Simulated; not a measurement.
## Hf$_{2}$N: computed property card

Hf2N:
```yaml
crystal:
  lattice:
    - [5.29580, 0.00000, 0.00000]
    - [0.00000, 5.29580, 0.00000]
    - [0.00000, 0.00000, 3.22617]
  atoms:
    - { symbol: Hf, position: [0.29538, 0.29538, 0.00000] }
    - { symbol: Hf, position: [0.70462, 0.70462, 0.00000] }
    - { symbol: Hf, position: [0.20462, 0.79538, 0.50000] }
    - { symbol: Hf, position: [0.79538, 0.20462, 0.50000] }
    - { symbol: N, position: [0.00000, 0.00000, 0.00000] }
    - { symbol: N, position: [0.50000, 0.50000, 0.50000] }
```

Space group P4_2/mnm (No. 136), anti-rutile; conventional cell a = 5.2958 Å, b = 5.2958 Å, c = 3.2262 Å, α = 90.00°, β = 90.00°, γ = 90.00°.

Method: DFT-PBEsol with PAW potentials. Geometry: relaxed at this level of theory. Other levels are named where they apply.

### Cell and energy

```
Quantity                                                       Value
-----------------------------------------------------  -------------
Volume per atom                                             15.08 Å³
Density                                                  13.62 g/cm³
Formation energy from the elements (no fitted shifts)  -1.34 eV/atom
```

### Electronic structure

```
Item                                                                         Value
------------------------------------  --------------------------------------------
Electronic character                                             metallic (no gap)
Density of states at the Fermi level  0.45 states/eV per atom (mean over ±0.08 eV)
Gap with spin–orbit coupling                                       none (metallic)
```

### Mechanics

```
Property                              Value
----------------------------------  -------
Bulk modulus (Birch–Murnaghan fit)  205 GPa
Pressure derivative B′                  4.2
```

### Phonons

```
Property                                        Value
-----------------------------  ----------------------
Highest zone-centre frequency                571 cm⁻¹
Zone-centre stability          no imaginary mode at Γ
```

The workflow started from a Materials Project entry (that database holds measured and hypothetical structures alike); the Crystallography Open Database copy checked does not list it. Whether it is the stable phase at ambient conditions was not checked. Symmetry was held in the PBEsol relaxation. No spin polarisation was allowed. As this level gives no gap, phonon frequencies hold no LO–TO term and depend on the k-mesh and smearing (Fermi–Dirac, 0.1 eV here). The references are the lowest solids computed at this level, not always the standard phases (solids in place of the gases). Spin–orbit coupling is left out wherever it is not named.

Potentials: the later of the program's two PAW sets.
